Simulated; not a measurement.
YAl2Si2:
```cif
data_Al2Si2Y
_chemical_formula_sum 'Y1 Al2 Si2'
_space_group_name_H-M_alt 'P 1'
_space_group_IT_number 1
_cell_length_a 4.21050
_cell_length_b 4.21050
_cell_length_c 6.56173
_cell_angle_alpha 90.000
_cell_angle_beta 90.000
_cell_angle_gamma 120.000
loop_
_space_group_symop_operation_xyz
  'x, y, z'
loop_
_atom_site_label
_atom_site_type_symbol
_atom_site_fract_x
_atom_site_fract_y
_atom_site_fract_z
_atom_site_occupancy
Y1 Y 0.00000 0.00000 0.00000 1
Al1 Al 0.66667 0.33333 0.35489 1
Al2 Al 0.33333 0.66667 0.64511 1
Si1 Si 0.66667 0.33333 0.74002 1
Si2 Si 0.33333 0.66667 0.25998 1
```

This is the PBE-relaxed structure.

All from DFT-PBE with PAW potentials, unless another level is named. Give the electronic character.

metallic (no gap).

Predict the formation energy from the elements (no fitted shifts).

-0.39 eV/atom.

Give the density of states at the Fermi level.

0.35 states/eV per atom (mean over ±0.08 eV).

Space group P-3m1. The workflow started from a Materials Project entry (that database holds measured and hypothetical structures alike); the Crystallography Open Database files this formula in space group No. 164, but the cells were not matched. Whether it is the stable phase at ambient conditions was not checked. The PBE relaxation kept the symmetry of its start; whether a distortion lowers the energy is not shown. No spin polarisation was allowed. The references are the lowest solids computed at this level, not always the standard phases. Scalar-relativistic: spin–orbit coupling is off unless named, which matters more the heavier the elements.

Potentials: the earlier of the program's two PAW sets.
